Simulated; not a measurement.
RuW:
```
CELL_PARAMETERS angstrom
      1.37491    -4.97981     0.00000
      1.37491     4.97981     0.00000
      0.00000     0.00000     4.28998
ATOMIC_POSITIONS crystal
  W  0.67193 0.32807 0.25000
  Ru 0.93156 0.06844 0.25000
  W  0.32807 0.67193 0.75000
  Ru 0.06844 0.93156 0.75000
```

Relaxed with PBEsol. Special points in fractions of this cell's reciprocal vectors: Γ (0.000, 0.000, 0.000); Y (-0.500, 0.500, 0.000); C0 (-0.269, 0.731, 0.000); Σ0 (0.269, 0.269, 0.000); Z (0.000, 0.000, 0.500); A0 (0.269, 0.269, 0.500); E0 (-0.269, 0.731, 0.500); T (-0.500, 0.500, 0.500); S (0.000, 0.500, 0.000); R (0.000, 0.500, 0.500).

**Question.** List the band energies nearest the Fermi level at these points for plane-wave PAW PBEsol.

**Answer.** In eV from the Fermi level; about four levels below and three above (degenerate sets whole), none deeper than 8.9 eV; points with the same levels are listed once.

```csv
k,below,above
Γ,-0.68 -0.51 -0.47 -0.29,1.51 1.87 2.47
Y,-1.14 -1.03 -0.92 -0.07,0.34 1.90 2.54
C0,-1.59 -1.27 -0.93 -0.04,1.23 1.66 2.68
Z,-1.42 -1.42 -0.25 -0.25,0.98 0.98 1.76 1.76
A0,-0.98 -0.98 -0.02 -0.02,0.68 0.68 2.89 2.89
T,-0.80 -0.80 -0.17 -0.17,2.35 2.35 2.75 2.75
S,-1.67 -1.53 -0.37 -0.13,1.20 1.99 2.11
R,-0.40 -0.40 -0.02 -0.02,0.55 0.55 2.26 2.26
```

Space group Cmcm. The start of the workflow was typed in or built on a structure type; neither database checked (COD, Materials Project) lists it. Whether it is the stable phase at ambient conditions was not checked. The PBEsol relaxation kept the symmetry of its start; whether a distortion lowers the energy is not shown. No spin polarisation was allowed. Its formation energy is positive at this level, so the cell may be metastable or incomplete. Scalar-relativistic: spin–orbit coupling is off unless named, which matters more the heavier the elements.

Potentials: the earlier of the program's two PAW sets. The files were generated under PBE; for other functionals the program regenerates the frozen cores, and for LDA and PBEsol the local potential too.
